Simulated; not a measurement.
Co2Si:
```
Co2Si
1.0
    4.80683     0.00000     0.00000
    0.00000     3.67185     0.00000
    0.00000     0.00000     6.97001
Co Si
8 4
Direct
  0.82670   0.75000   0.56504
  0.17330   0.25000   0.43496
  0.67330   0.25000   0.06504
  0.32670   0.75000   0.93496
  0.53792   0.25000   0.71897
  0.46208   0.75000   0.28103
  0.96208   0.75000   0.21897
  0.03792   0.25000   0.78103
  0.19953   0.25000   0.10497
  0.80047   0.75000   0.89503
  0.30047   0.75000   0.60497
  0.69953   0.25000   0.39503
```
The run is spin-polarised; directions of the spins, atom by atom: ↑ ↑ ↑ ↑ ↑ ↑ ↑ ↑ 0 0 0 0.

Relaxed with PBEsol. Special points in fractions of this cell's reciprocal vectors: Γ (0.000, 0.000, 0.000); X (0.500, 0.000, 0.000); S (0.500, 0.500, 0.000); Y (0.000, 0.500, 0.000); Z (0.000, 0.000, 0.500); U (0.500, 0.000, 0.500); R (0.500, 0.500, 0.500); T (0.000, 0.500, 0.500).

List the band energies nearest the Fermi level at these points for the unnamed program at the PBEsol level (PAW).

In eV from the Fermi level; about four levels below and three above (degenerate sets whole), none deeper than 8.9 eV; points with the same levels are listed once.

```csv
k,below,above
Γ ↑,-0.27 -0.18 -0.08 -0.04,0.41 0.87 1.68
X ↑,-0.29 -0.29 -0.06 -0.06,2.22 2.22 2.95 2.95
S ↑,-0.55 -0.55 -0.55 -0.55,0.21 0.21 0.21 0.21
Y ↑,-0.03 -0.03 -0.02 -0.02,1.81 1.81 2.24 2.24
Z ↑,-0.16 -0.16 -0.05 -0.05,0.55 0.55 1.18 1.18
U ↑,-0.39 -0.39 -0.05 -0.05,0.51 0.51 1.06 1.06
R ↑,-0.67 -0.67 -0.67 -0.67,0.24 0.24 0.24 0.24
T ↑,-0.42 -0.42 -0.08 -0.08,0.46 0.46 0.63 0.63
Γ ↓,-0.27 -0.25 -0.19 -0.04,0.18 0.29 0.30
X ↓,-0.11 -0.11 -0.03 -0.03,0.29 0.29 2.40 2.40
S ↓,-0.33 -0.33 -0.33 -0.33,0.48 0.48 0.48 0.48
Y ↓,-0.68 -0.68 -0.26 -0.26,0.28 0.28 0.31 0.31
Z ↓,-0.46 -0.46 -0.01 -0.01,0.15 0.15 0.20 0.20
U ↓,-0.21 -0.21 -0.21 -0.21,0.29 0.29 0.75 0.75
R ↓,-0.45 -0.45 -0.45 -0.45,0.54 0.54 0.54 0.54
T ↓,-0.65 -0.65 -0.17 -0.17,0.24 0.24 0.71 0.71
```

Space group Pnma. Symmetry was held in the PBEsol relaxation. The final state is ferromagnetic, the only order run, not a proven ground state.

Potentials: the earlier of the program's two PAW sets. The files were generated under PBE; for other functionals the program regenerates the frozen cores, and for LDA and PBEsol the local potential too.
